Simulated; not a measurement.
The relaxed structure here is a generated cell of P: the first start was made by placing the elements on the sites of a structure type, and the end was not matched to a known phase here, so it may be hypothetical. Known forms of P include space group No. 64.

A relaxed structure of P. All values below come from r2SCAN (plane waves to 500 eV, PAW, scalar-relativistic).

```
CELL_PARAMETERS angstrom
      1.53557    -3.68662     0.00000
      1.53557     3.68662     0.00000
      0.00000     0.00000     3.07275
ATOMIC_POSITIONS crystal
  P  0.30956 0.69044 0.75000
  P  0.69044 0.30956 0.25000
```

Question: Find the space group and the Wyckoff positions (tolerance 0.01 Å).

Answer: Space group Cmcm (No. 63); a = 3.0711 Å, b = 7.3732 Å, c = 3.0728 Å, α = 90.00°, β = 90.00°, γ = 90.00°

| atom | site | symmetry | x | y | z |
|---|---|---|---|---|---|
| P | 4c | m2m | 0.0000 | 0.3096 | 0.2500 |

Question: Give the shortest distances between elements (the closest pairs, up to four, under 3.6 Å).

Answer: P–P 2.34 Å.

```yaml
volume_per_atom: 17.40 Å³
band_gap: no gap (metallic)
Density of states at the Fermi level: about 0.51 states/eV/atom (0.05 eV Fermi–Dirac broadening, 16×16×15 k-mesh)
```

No spin polarisation in the result.

The run could not lose the symmetry of its start, so the end can be a saddle point.

It was reached from a disturbed copy of a P4/nmm (No. 129) cell, against which it lies -0.04 eV/atom.
